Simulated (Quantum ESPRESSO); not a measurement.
Field gradients of CaI2 from the PAW reconstruction of the field gradient on a scalar-relativistic PBE ground state (a modified build of Quantum ESPRESSO, JTH datasets), 20 Ha, k-mesh 6×6×3 through Γ:

```
CELL_PARAMETERS angstrom
      4.48368     0.00000     0.00000
     -2.24184     3.88298     0.00000
      0.00000     0.00000     7.35403
ATOMIC_POSITIONS crystal
  Ca 0.00000 0.00000 0.00000
  I  0.33333 0.66667 0.24240
  I  0.66667 0.33333 0.75760
```
The cell was made here from a computed Materials Project entry: strained by +2 % along the unique axis and by -1 % across it, atoms relaxed (PBE without dispersion, pw.x of Quantum ESPRESSO, symmetry kept). The parent is CaI2 in P-3m1; whether this form has been observed was not checked. Stability against distortions was not tested. The layers lie 3.8 Å apart; this gap hangs on dispersion, and neither it nor the stacking was checked against the measured crystal.

Vzz is the sum of three terms, each taken along its main axis: the smooth valence density, the ions (nucleus and frozen core) with the augmentation charges of all other spheres, and the all-electron minus smooth density in the atom's own sphere. The split hangs on the datasets.  Cores are frozen. I had no test against all-electron runs. Spin–orbit coupling is left out, a limit on I.

| site | smooth valence density | ions and other spheres | own sphere | Vzz (a.u.) |
|---|---|---|---|---|
| I (atoms 2, 3) | 0.006 | -0.008 | … | … |

Task: Fill in the missing entries.

Result: 
- I (atoms 2, 3), own sphere: -0.142
- I (atoms 2, 3), Vzz (a.u.): -0.143
